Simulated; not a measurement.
An unnamed-code run. Input:

Unnamed-code input:
```yaml
crystal:
  lattice:
    - [0.0, 1.7413201283, 1.7413201283]
    - [1.7413201283, 0.0, 1.7413201283]
    - [1.7413201283, 1.7413201283, 0.0]
  atoms:
    - { symbol: N, position: [0.0, 0.0, 0.0] }
    - { symbol: B, position: [0.5, 0.5, 0.5] }
kpoints:
  mp_grid: { grid: [14, 14, 14] }
  band_path:
    path:
      - [[0.0, 0.0, 0.0], [0.5, 0.0, 0.5], [0.625, 0.25, 0.625]]  # Γ-X-U
      - [[0.375, 0.375, 0.75], [0.0, 0.0, 0.0], [0.5, 0.5, 0.5], [0.5, 0.25, 0.75], [0.5, 0.0, 0.5]]  # K-Γ-L-W-X
      - [VBM, CBM]
    npoints: 18
basis: { xc_grid: 2 }
hamiltonian:
  xc: pbesol
  pseudopotentials: { kind: paw }
scf:
  n_extra_bands: 8
  convergence: { dr2_threshold: 0.0000000001 }
  occupations: { method: fixed }
checkpoint: { write: static.run }
output:
  forces: true
  stress: true
  eigenvalues: true
  cutoff_correction: 700 eV
  dos:
    e_range: [-15.0, 12.0]
    de: 0.05
    nscf_kmesh: { grid: [21, 21, 21] }
    projected: { site_lists: { cell: [B, N] } }
```

Output (shortened):

```
Pseudopotentials: kind: paw
Pseudopotential: N, paw, valence charge 5
Pseudopotential: B, paw, valence charge 3
Functional definition: PBEsol
Crystal: 2 atoms, lattice volume = 10.560 Å³
Basis set: ecut = 420 eV, 181 PW (Γ), exchange–correlation on 36×36×36 points (8 copies of the dense FFT grid, shifted against one another)
Bands: 12, of which v1, the nominal top of the filled ones, is band 4 counted from 1 (3 counted from 0)
Symmetry: 48 space group operations
Space group: Fm-3m (ITA 225), of the structure as read, at distance tolerance 2.2e-5 Å
k-points: 104 of 2744
PAW frozen core: N, regenerated for the run's functional, and the local potential with it
PAW frozen core: B, regenerated for the run's functional, and the local potential with it
Initial wavefunctions: pseudopotential atomic-orbital guess
Eigensolver: davidson
Functional: x = pbesol(κ = 0.804, μ = 0.12345679012345678), c = pbesol(β = 0.046)
SCF iter   1: F=—  HF=-530.469358 eV  |F-HF|=—  |Δ(HF+E_count)|=         —  Δρ=5.68e-3  dr2=2.23e-3  ethr=1.77e-3  ⟨swp⟩=4.0  Hψ=5764  notcnv=0  defer=610
all-band conjugate gradients solve this SCF's bands
preconditioner: auto → none
SCF iter   2: F=—  HF=-530.469087 eV  |F-HF|=—  |Δ(HF+E_count)|=   2.70e-4  Δρ=2.52e-3  dr2=2.79e-4  ethr=2.78e-5  ⟨swp⟩=2.0  Hψ=2291  notcnv=0  defer=620
SCF iter   3: F=—  HF=-530.469098 eV  |F-HF|=—  |Δ(HF+E_count)|=   1.01e-5  Δρ=1.12e-3  dr2=4.53e-5  ethr=3.48e-6  ⟨swp⟩=2.9  Hψ=1440  notcnv=0  defer=544
SCF iter   4: F=—  HF=-530.469129 eV  |F-HF|=—  |Δ(HF+E_count)|=   3.10e-5  Δρ=4.82e-4  dr2=8.97e-6  ethr=5.66e-7  ⟨swp⟩=1.0  Hψ=992  notcnv=0  defer=256
SCF iter   5: F=—  HF=-530.469134 eV  |F-HF|=—  |Δ(HF+E_count)|=   5.71e-6  Δρ=1.02e-4  dr2=4.22e-7  ethr=1.12e-7  ⟨swp⟩=1.0  Hψ=998  notcnv=0  defer=256
SCF iter   6: F=—  HF=-530.469136 eV  |F-HF|=—  |Δ(HF+E_count)|=   1.64e-6  Δρ=1.12e-5  dr2=5.31e-9  ethr=5.28e-9  ⟨swp⟩=1.4  Hψ=1104  notcnv=0  defer=256
SCF iter   7: F=-530.469136 eV  HF=-530.469136 eV  |F-HF|=4.55e-12  |Δ(HF+E_count)|=   2.75e-9  Δρ=8.07e-7  dr2=2.99e-11  ethr=1.25e-12  ⟨swp⟩=7.5  Hψ=6689  notcnv=0
SCF 1 converged in 7 iterations: F = -530.469136 eV  dr2 = 2.99e-11
NSCF: frozen V_eff on 16 k-points
NSCF: frozen V_eff on 16 k-points
NSCF: frozen V_eff on 16 k-points
NSCF: frozen V_eff on 12 k-points
NSCF: frozen V_eff on 9 k-points
NSCF: frozen V_eff on 9 k-points
NSCF: frozen V_eff on 9 k-points
NSCF: frozen V_eff on 9 k-points
NSCF: frozen V_eff on 9 k-points
NSCF: frozen V_eff on 6 k-points
NSCF: frozen V_eff on 4 k-points
NSCF: frozen V_eff on 129 k-points
NSCF: frozen V_eff on 286 k-points
SCF converged after 7 iterations
Free energy (F): -530.469136 eV
Harris-Foulkes:  -530.469136 eV  (|F-HF|=4.55e-12)
Internal energy: -530.469136 eV  (E = F + TS)
E sigma→0 (E₀):  -530.469136 eV
Estimated correction to a cutoff of 700 eV: -0.007580 eV
Fermi energy:    14.703556 eV
--- Per-component energies (eV) ---
  E_band       = 47.333817
  E_kinetic    = 183.514253
  E_local      = -124.691889  (includes V_loc(G=0)·N_el)
  E_nonlocal   = 55.991777
  E_hartree    = 35.090834
  E_xc         = -92.630591
  E_vxc        = -115.744495  (∫ρ·V_xc dr)
  E_paw        = -197.931882  (= ΣΔE_a)
  E_vpaw       = -21.917556  (= ΣTr[D̂ρ^β])
  E_aug_tail   = 0.000091  (compensation charges beyond the density's cutoff)
  E_ewald      = -389.854539
  E_core_change = 0.042810  (= ΣΔE_core)
  E_smearing   =  0.000000  (= −TS)
  E_closure    =  0.000000  (closes the sum)
  Σ components = -530.469136   (vs F -530.469136, Δ=0.00e0)
  [band-id]    e_kinetic+e_local+e_nonlocal+2·e_hartree+e_vxc+e_vpaw+e_augmentation_tail = 47.333849   (vs E_band 47.333817, Δ=3.10e-5)
--- Forces (eV/Å), atoms counted from 1 ---
  atom   1  N      0.00000000     0.00000000     0.00000000
  atom   2  B      0.00000000     0.00000000     0.00000000
  max |Σ_I F_I| component: 0.0 eV/Å
--- Stress (GPa, compression-positive) ---
        0.027347       0.000000       0.000000
        0.000000       0.027347       0.000000
        0.000000       0.000000       0.027347
  P = ⅓ Tr σ = 0.0273 GPa (0.273 kbar)
  The stress holds the Pulay correction. Without it, at fixed plane waves, as pw.x and ABINIT print it: P = -1.2572 GPa
  The stress includes an estimate of the error left by incomplete SCF convergence (largest component -0.0001 GPa).
--- Band table (eV; the first three rows and the last of 104) ---
  k-point 0: bands = ["-7.9366", "13.8199", "13.8199", "13.8199", "24.1395", "26.8417", "26.8417", "26.8417", "33.1951", "33.1951", "33.1951", "38.5461"]
  k-point 1: bands = ["-7.7917", "13.1885", "13.8074", "13.8074", "24.3076", "26.3365", "26.3365", "26.7389", "32.6432", "33.5629", "33.5629", "40.2133"]
  k-point 2: bands = ["-7.3595", "11.5555", "13.7821", "13.7821", "24.3391", "25.1049", "25.1049", "26.7752", "32.1879", "34.6140", "34.6140", "43.8705"]
  k-point 103: bands = ["0.4038", "4.4367", "5.7309", "7.7348", "20.8967", "23.6810", "28.4792", "29.6729", "32.6653", "36.5121", "54.2056", "54.6946"]
  band table: 12 of 12 bands, residual norms ≤ 1.0e-3 eV
```

Cost: very roughly 7 core-seconds on shared cores.

The start of the workflow was typed in or built on a structure type; neither database checked (COD, Materials Project) lists it. It is not the phase usual at ambient conditions (space group No. 186, 194, 216). Symmetry was held in the PBEsol relaxation. At this level the phase is dynamically unstable (imaginary phonons). Its formation energy is positive at this level.

Potentials: the later of the program's two PAW sets.

The unnamed code is a plane-wave DFT program.
